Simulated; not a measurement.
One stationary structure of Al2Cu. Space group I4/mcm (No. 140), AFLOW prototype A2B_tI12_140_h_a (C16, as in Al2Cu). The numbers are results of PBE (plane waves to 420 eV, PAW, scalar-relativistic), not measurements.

```cif
data_Al4Cu2
_chemical_formula_sum 'Al4 Cu2'
_space_group_name_H-M_alt 'P 1'
_space_group_IT_number 1
_cell_length_a 4.92925
_cell_length_b 4.92925
_cell_length_c 4.92925
_cell_angle_alpha 104.150
_cell_angle_beta 104.150
_cell_angle_gamma 120.735
loop_
_space_group_symop_operation_xyz
  'x, y, z'
loop_
_atom_site_label
_atom_site_type_symbol
_atom_site_fract_x
_atom_site_fract_y
_atom_site_fract_z
_atom_site_occupancy
Al1 Al 0.65829 0.15829 0.81657 1
Al2 Al 0.84171 0.65829 0.50000 1
Al3 Al 0.15829 0.34171 0.50000 1
Al4 Al 0.34171 0.84171 0.18343 1
Cu1 Cu 0.25000 0.25000 0.00000 1
Cu2 Cu 0.75000 0.75000 0.00000 1
```

```json
{
 "volume_per_atom": "14.91 Å³",
 "density": "4.36 g/cm³",
 "band_gap": "zero (metallic)",
 "Density of states at the Fermi level": "about 0.34 states/eV/atom (0.05 eV Fermi–Dirac broadening, 12×12×12 k-mesh)",
 "shortest_distances": "Cu–Cu 2.44 Å; Al–Cu 2.59 Å; Al–Al 2.71 Å",
 "k-mesh": "12×12×12"
}
```

Band energies at high-symmetry points (eV from the Fermi level; labels of this space group; no spin-orbit coupling), from −5 eV up to 1.2 eV:

```
point                                                                                        energies
-----  ----------------------------------------------------------------------------------------------
Γ            -4.13 -4.01 -3.70 -3.40 -3.14 -3.14 -2.91 -2.91 -1.97 -1.35 -1.18 -1.18 -0.80 -0.35 0.08
X      -4.93 -4.70 -4.46 -4.33 -4.15 -3.79 -3.62 -3.15 -3.14 -2.81 -2.77 -1.44 -1.27 -0.97 -0.63 0.80
M                                   -4.74 -4.74 -4.55 -4.34 -4.05 -4.04 -3.72 -3.28 -3.15 -3.15 -1.76
Z                                   -4.68 -4.68 -4.27 -4.13 -4.02 -3.75 -3.74 -3.24 -3.18 -3.18 -1.02
Z0                                  -4.68 -4.68 -4.27 -4.13 -4.02 -3.75 -3.74 -3.24 -3.18 -3.18 -1.02
P                     -4.15 -4.15 -4.14 -4.14 -4.11 -4.11 -3.87 -3.87 -3.68 -3.68 0.40 0.40 0.77 0.77
N                   -4.75 -4.75 -4.15 -4.15 -4.04 -4.04 -4.00 -4.00 -3.04 -3.04 -2.55 -2.55 0.24 0.24
```

No spin polarisation in the result.

The run could not lose the symmetry of its start.
